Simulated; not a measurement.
B₆P:
```
B6P
1.0
    2.98472     1.72323     3.92951
   -2.98472     1.72323     3.92951
    0.00000    -3.44646     3.92951
B P
12 2
Cartesian
 -1.59299   0.91971   4.26427
  1.59299  -0.91971   7.52427
  0.00000  -1.83943   4.26427
  0.00000   1.83943   7.52427
  1.59299   0.91971   4.26427
 -1.59299  -0.91971   7.52427
 -0.93420   0.53936   1.38599
  0.93420  -0.53936  10.40255
  0.00000  -1.07872   1.38599
  0.00000   1.07872  10.40255
  0.93420   0.53936   1.38599
 -0.93420  -0.53936  10.40255
  0.00000   0.00000   4.77490
  0.00000   0.00000   7.01364
```

Relaxed with PBEsol. Special points in fractions of this cell's reciprocal vectors: Γ (0.000, 0.000, 0.000); T (0.500, 0.500, 0.500); H2 (0.705, 0.295, 0.500); H0 (0.500, -0.295, 0.295); L (0.500, 0.000, 0.000); S0 (0.397, -0.397, 0.000); S2 (0.603, 0.000, 0.397); F (0.500, 0.000, 0.500).

List the band energies nearest the valence-band maximum at these points for plane-wave PAW PBEsol.

In eV from the valence-band maximum; about four levels below and three above (degenerate sets whole), none deeper than 8.9 eV; points with the same levels are listed once.

| k | below | above |
|---|---|---|
| Γ | -0.47 -0.47 -0.02 -0.02 | 4.32 4.37 4.37 |
| T | -1.15 -1.15 -0.85 -0.85 -0.08 | 2.97 3.64 3.78 |
| H2 | -1.62 -1.38 -1.36 -0.79 | 3.53 3.73 4.51 |
| L | -1.77 -1.38 -1.32 -0.03 | 2.39 3.80 4.13 |
| S0 | -1.75 -1.65 -0.99 -0.35 | 3.24 3.68 4.33 |
| F | -1.67 -1.43 -0.81 -0.37 | 3.22 4.26 4.47 |

Space group R-3m. The first step of the workflow began from a Materials Project structure, measured or hypothetical; the Crystallography Open Database copy checked does not list it. Whether it is the stable phase at ambient conditions was not checked. The cell was relaxed with PBEsol under the symmetry of its start; whether a distortion lowers the energy is not shown.

Potentials: the earlier of the program's two PAW sets. The files were generated under PBE; for other functionals the program regenerates the frozen cores, and for LDA and PBEsol the local potential too.
